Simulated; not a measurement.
A run. Input:

Input:
```yaml
crystal:
  lattice:
    - [3.2771381173, 0.0, 0.0]
    - [-1.6385690586, 2.8380848613, 0.0]
    - [0.0, 0.0, 5.0818715566]
  atoms:
    - { symbol: Sc, position: [0.3333333333, 0.6666666667, 0.75] }
    - { symbol: Sc, position: [0.6666666667, 0.3333333333, 0.25] }
kpoints:
  mp_grid: { grid: [14, 14, 8] }
  band_path:
    path:
      - [[0.0, 0.0, 0.0], [0.5, 0.0, 0.0], [0.3333333333, 0.3333333333, 0.0], [0.0, 0.0, 0.0], [0.0, 0.0, 0.5], [0.5, 0.0, 0.5], [0.3333333333, 0.3333333333, 0.5], [0.0, 0.0, 0.5]]  # Γ-M-K-Γ-A-L-H-A
      - [[0.5, 0.0, 0.5], [0.5, 0.0, 0.0]]  # L-M
      - [[0.3333333333, 0.3333333333, 0.5], [0.3333333333, 0.3333333333, 0.0]]  # H-K
    npoints: 12
basis: { xc_grid: 2 }
hamiltonian:
  xc: pbesol
  pseudopotentials: { kind: paw }
scf:
  n_extra_bands: 8
  convergence: { dr2_threshold: 0.0000000001 }
  occupations: { method: gaussian, width: 0.1 }
checkpoint: { write: metal.run }
output:
  forces: true
  stress: true
  eigenvalues: true
  cutoff_correction: 700 eV
  dos:
    e_range: [-15.0, 12.0]
    de: 0.05
    nscf_kmesh: { grid: [22, 22, 12] }
    projected: { site_lists: { cell: [Sc] } }
```

Output (shortened):

```
Pseudopotential: Sc, paw, valence charge 11
Functional definition: PBEsol
Crystal: 2 atoms, lattice volume = 47.265 Å³
Basis set: ecut = 420 eV, 953 PW (Γ), exchange–correlation on 48×48×72 points (8 copies of the dense FFT grid, shifted against one another)
Bands: 19, of which v1, the nominal top of the filled ones, is band 11 counted from 1 (10 counted from 0)
Symmetry: 24 space group operations
Space group: P63/mmc (ITA 194), of the structure as read, at distance tolerance 3.6e-5 Å
k-points: 120 of 1568
SCF iter   1: F=—  HF=-4222.751736 eV  |F-HF|=—  |Δ(HF+E_count)|=         —  Δρ=4.48e-3  dr2=8.98e-3  ethr=1.77e-3  ⟨swp⟩=4.2  Hψ=9531  notcnv=0
preconditioner: auto → none
SCF iter   2: F=—  HF=-4222.748766 eV  |F-HF|=—  |Δ(HF+E_count)|=   2.97e-3  Δρ=2.28e-3  dr2=2.67e-3  ethr=4.08e-5  ⟨swp⟩=1.0  Hψ=3240  notcnv=0
SCF iter   3: F=—  HF=-4222.747979 eV  |F-HF|=—  |Δ(HF+E_count)|=   7.87e-4  Δρ=1.32e-4  dr2=6.32e-6  ethr=1.21e-5  ⟨swp⟩=3.0  Hψ=3392  notcnv=0
SCF iter   4: F=—  HF=-4222.747948 eV  |F-HF|=—  |Δ(HF+E_count)|=   3.10e-5  Δρ=2.13e-5  dr2=1.53e-7  ethr=2.87e-8  ⟨swp⟩=2.0  Hψ=2421  notcnv=0
SCF iter   5: F=—  HF=-4222.747950 eV  |F-HF|=—  |Δ(HF+E_count)|=   1.65e-6  Δρ=3.11e-6  dr2=2.17e-9  ethr=6.93e-10  ⟨swp⟩=2.0  Hψ=3154  notcnv=0
SCF iter   6: F=—  HF=-4222.747950 eV  |F-HF|=—  |Δ(HF+E_count)|=   2.15e-9  Δρ=5.68e-7  dr2=1.26e-10  ethr=1.00e-12  ⟨swp⟩=7.0  Hψ=8745  notcnv=0
SCF iter   7: F=-4222.747950 eV  HF=-4222.747950 eV  |F-HF|=2.73e-12  |Δ(HF+E_count)|=  3.64e-11  Δρ=5.21e-8  dr2=6.35e-13  ethr=1.00e-12  ⟨swp⟩=3.0  Hψ=5427  notcnv=0
SCF 1 converged in 7 iterations: F = -4222.747950 eV  dr2 = 6.35e-13
NSCF: frozen V_eff on 111 k-points
NSCF: frozen V_eff on 364 k-points
SCF converged after 7 iterations
Free energy (F): -4222.747950 eV
Harris-Foulkes:  -4222.747950 eV  (|F-HF|=2.73e-12)
Internal energy: -4222.728915 eV  (E = F + TS)
E sigma→0 (E₀):  -4222.738432 eV
Entropy (-TS):   -0.019035 eV (-9.517 meV/atom)
Estimated correction to a cutoff of 700 eV: -0.001280 eV
Fermi energy:    9.635950 eV
--- Per-component energies (eV) ---
  E_band       = -325.214561
  E_kinetic    = 521.320566
  E_local      = -1652.937420  (includes V_loc(G=0)·N_el)
  E_nonlocal   = 169.016212
  E_hartree    = 563.017158
  E_xc         = -206.291914
  E_vxc        = -256.582923  (∫ρ·V_xc dr)
  E_paw        = -1864.206466  (= ΣΔE_a)
  E_vpaw       = -232.065361  (= ΣTr[D̂ρ^β])
  E_aug_tail   = 0.000019  (compensation charges beyond the density's cutoff)
  E_ewald      = -1752.905121
  E_core_change = 0.258050  (= ΣΔE_core)
  E_smearing   = -0.019035  (= −TS)
  E_closure    =  0.000000  (closes the sum)
  Σ components = -4222.747950   (vs F -4222.747950, Δ=0.00e0)
  [band-id]    e_kinetic+e_local+e_nonlocal+2·e_hartree+e_vxc+e_vpaw+e_augmentation_tail = -325.214591   (vs E_band -325.214561, Δ=-3.01e-5)
--- Forces (eV/Å), atoms counted from 1 ---
  atom   1  Sc     0.00000000     0.00000000     0.00000000
  atom   2  Sc     0.00000000     0.00000000     0.00000000
  max |Σ_I F_I| component: 3.70e-17 eV/Å
--- Stress (GPa, compression-positive) ---
        0.001114       0.000000       0.000000
        0.000000       0.001114       0.000000
        0.000000       0.000000       0.002111
  P = ⅓ Tr σ = 0.0014 GPa (0.014 kbar)
--- Band table (eV; the first three rows and the last of 120) ---
  k-point 0: bands = ["-39.4594", "-39.3712", "-18.4221", "-18.0209", "-18.0209", "-17.9418", "-17.9418", "-17.9068", "4.4303", "7.9429", "10.3845", "11.2717", "11.2717", "11.5786", "11.7574", "11.7574", "12.0221", "12.0221", "13.4639"]
  k-point 1: bands = ["-39.4560", "-39.3746", "-18.4032", "-18.0179", "-18.0179", "-17.9448", "-17.9448", "-17.9272", "4.5411", "7.8085", "10.3187", "11.2100", "11.2100", "11.5025", "11.6848", "11.6848", "12.1652", "12.1652", "13.4801"]
  k-point 2: bands = ["-39.4465", "-39.3842", "-18.3492", "-18.0094", "-18.0094", "-17.9850", "-17.9534", "-17.9534", "4.8656", "7.3891", "10.2679", "11.1246", "11.1246", "11.2892", "11.5123", "11.5123", "12.4816", "12.4816", "13.4802"]
  k-point 119: bands = ["-39.3719", "-39.3719", "-18.3186", "-18.3186", "-18.1816", "-18.1816", "-17.9923", "-17.9923", "9.0478", "9.0478", "9.6328", "9.6328", "9.9361", "9.9361", "12.1223", "12.1223", "13.4371", "13.4371", "15.5398"]
```

Cost: about 28 core-seconds (a rough figure) on shared cores.

Space group P6_3/mmc (hcp (Mg type)). The PBEsol relaxation kept the symmetry of its start. No spin polarisation was allowed.

Potentials: the later of the program's two PAW sets.

The program is a plane-wave DFT code.
